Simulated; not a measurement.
NiO (nearly rock salt), relaxed and computed with several functionals (plane waves, PAW).

| functional | a (Å) | c (Å) | V (Å³/atom) | gap (eV) | ΔH_f (eV/atom) | B₀ by P(V) fit (GPa) | electron conductivity mass (mₑ) |
|---|---|---|---|---|---|---|---|
| PBE | ? | ? | ? | ? | ? | ? | ? |
| r²SCAN | 2.948 | 7.189 | 9.02 | 2.37 | -1.15 | 217 | 1.1 |
| PBEsol | 2.923 | 7.087 | 8.74 | 0.72 | -0.61 | 223 | 0.90 |

Problem. Complete the blanks.

Solution. 
- PBE, a (Å): 2.971
- PBE, c (Å): 7.229
- PBE, V (Å³/atom): 9.21
- PBE, gap (eV): 0.94
- PBE, ΔH_f (eV/atom): -0.61
- PBE, B₀ by P(V) fit (GPa): 193
- PBE, electron conductivity mass (mₑ): 0.95

Spin orders computed, not proven ground states: NiO, nearly rock salt with PBE antiferromagnetic; NiO, nearly rock salt with r²SCAN antiferromagnetic; NiO, nearly rock salt with PBEsol antiferromagnetic. All cells were relaxed under the symmetry of their starts (and spin orders); stability against distortions was not tested throughout. Cells of antiferromagnets are given as chemical subcells. No Hubbard U is applied.

Potentials: the later of the program's two PAW sets.

The program is a plane-wave DFT code.

Formation energies count from the lowest solids of the elements computed at the same level, not from gases.
